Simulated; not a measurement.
Input and command of a calculation (plane waves; scalar-relativistic PAW potentials unless the input names others):

```yaml
crystal:
  lattice:
    - [4.0427551577, 0.0, 0.0]
    - [0.0, 4.0427551577, 0.0]
    - [0.0, 0.0, 5.9916202763]
  atoms:
    - { symbol: Mg, position: [0.5, 0.5, 0.0] }
    - { symbol: Cl, position: [0.0, 0.5, 0.222000775] }
    - { symbol: Cl, position: [0.5, 0.0, 0.777999225] }
basis:
  ecutwfc: 500
kpoints:
  mp_grid: { grid: [6, 6, 4] }
hamiltonian:
  xc: r2scan
scf:
  occupations: { method: fermi_dirac, width: 0.3 }
  n_extra_bands: 0
  max_iter: 100
output:
  forces: true
  eigenvalues: true
  stress: true
```

```bash
dft run input.yaml --threads 1 --pin off --max-ram 1331MiB --backend cpu --events-out ev --progress --plain --runs-dir out
```

Task: Will this input run?

Result: The program refuses it, because of too few bands (scf.n_extra_bands: not typed → 0). Also changed, but not at fault: scf.occupations: {"method": "gaussian", "width": 0.02} → {"method": "fermi_dirac", "width": 0.3}. With the sound run's settings it is accepted.

Abridged log:
```
Error: inconsistent input (scf.n_extra_bands, scf.occupations.method): n_bands = 12 leaves no empty band above the 12 bands per channel that the deck's 24 electrons occupy, and the occupations search for the Fermi level (a smearing at a finite width, or tetrahedra): a level found among occupied bands alone can fill a metal as an insulator; raise scf.n_extra_bands until at least 13 bands are solved (omitted, it auto-derives to 18) (see scf.n_extra_bands in the input reference)
```